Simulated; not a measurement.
Q: Ga$_{2}$Pt (fluorite or antifluorite type, Fm-3m) is relaxed with PBE (plane waves, PAW). What lattice parameters of the conventional cell result?

A: a = 6.008 Å.

The workflow started from a Materials Project entry (that database holds measured and hypothetical structures alike); the Crystallography Open Database files this formula in space group No. 225, but the cells were not matched. Its standing as an ambient phase is unchecked. The cell was relaxed with PBE under the symmetry of its start; its stability against distortions is not shown here. The run is not spin-polarised. Spin–orbit coupling is left out wherever it is not named.

Potentials: the later of the program's two PAW sets.
